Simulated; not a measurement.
# InP with Ti replacing In: do the settings matter for the field gradients?

Cell: a supercell of InP (zinc blende type, F-43m) built from a COD entry (the entry's cell lengths or inner coordinates differ somewhat from later room-temperature determinations), with all atoms left at the host's positions.

```cif
data_TiIn26P27
_symmetry_space_group_name_H-M 'F-43m'
_symmetry_Int_Tables_number 216
_cell_length_a 17.5830
_cell_length_b 17.5830
_cell_length_c 17.5830
_cell_angle_alpha 90.000
_cell_angle_beta 90.000
_cell_angle_gamma 90.000
loop_
_atom_site_label
_atom_site_type_symbol
_atom_site_symmetry_multiplicity
_atom_site_Wyckoff_symbol
_atom_site_fract_x
_atom_site_fract_y
_atom_site_fract_z
Ti Ti 4 a 0.0000 0.0000 0.0000
In2 In 48 h 0.1667 0.0000 0.1667
In5 In 16 e 0.3333 0.8333 0.1667
In9 In 16 e 0.6667 0.6667 0.3333
In15 In 24 f 0.5000 0.6667 0.5000
P28 P 16 e 0.0833 0.9167 0.0833
P29 P 24 g 0.2500 0.9167 0.2500
P33 P 48 h 0.5833 0.7500 0.4167
P41 P 16 e 0.4167 0.5833 0.4167
P54 P 4 c 0.7500 0.2500 0.7500
```

One atom of each set is listed; the run and its k-mesh use a cell of 54 atoms with edges of 12.43, 12.43, 12.43 Å.

Reference run. Computed with an electronic-structure code: DFT, PBE, plane waves and PAW, scalar-relativistic, 420 eV cutoff, Γ-centred 2×2×2 k-points, Fermi–Dirac smearing 0.01 eV, cell charge +1.

**Question.** The input is changed as follows: `basis.ecutwfc`: not typed → 550 eV; `scf.lower_state_search`: not typed → off. What happens to V_zz (10²¹ V/m²) and η?

**Answer.** 

```json
{"site": "Ti", "V_zz reference": "0.00", "η reference": "–", "V_zz changed": "0.00", "η changed": "–"}
{"site": "In2", "V_zz reference": "3.01", "η reference": "0.26", "V_zz changed": "3.01", "η changed": "0.26"}
{"site": "In5", "V_zz reference": "-0.59", "η reference": "0.00", "V_zz changed": "-0.59", "η changed": "0.00"}
{"site": "In9", "V_zz reference": "-0.50", "η reference": "0.00", "V_zz changed": "-0.50", "η changed": "0.00"}
{"site": "In15", "V_zz reference": "0.28", "η reference": "0.99", "V_zz changed": "0.28", "η changed": "0.99"}
{"site": "P28", "V_zz reference": "-2.48", "η reference": "0.00", "V_zz changed": "-2.48", "η changed": "0.00"}
{"site": "P29", "V_zz reference": "1.11", "η reference": "0.32", "V_zz changed": "1.11", "η changed": "0.32"}
{"site": "P33", "V_zz reference": "-0.44", "η reference": "0.06", "V_zz changed": "-0.44", "η changed": "0.06"}
{"site": "P41", "V_zz reference": "0.065", "η reference": "0.00", "V_zz changed": "0.065", "η changed": "0.00"}
```

All printed values agree. Other sites without a gradient aren't listed. SCF iterations: 14 and 13. New warnings: slots ram shed.

On the reference run: The defect repeats with the cell of 54 atoms, so it feels its images: sites between two images don't show the values beside a lone defect, and zeros or small values of η there can come from the images' arrangement. A uniform background compensates the cell's charge. Without spin–orbit coupling (the program notes it for In) the gradients can shift by some per cent, and by up to a factor of two as the program warns. With a gap of 0.5 eV on this mesh, small gradients can still move by 0.1 × 10²¹ V/m² or more as the k-mesh gets denser. The neighbours have not yet relaxed around the defect (largest force 1.4 eV/Å), and relaxing can change the values around it severalfold.

Cost: of two timed runs behind this (inputs of 54 atoms), the shorter needed 76 s of wall time and the longer 93 s, on 4 threads of Arm Neoverse V1. Launch command: `dft run input.yaml --threads 4 --pin off --max-ram 8192MiB --backend cpu --events-out ev --progress --plain --runs-dir out`. The machines were shared, so the times are rough. The program was a development build.
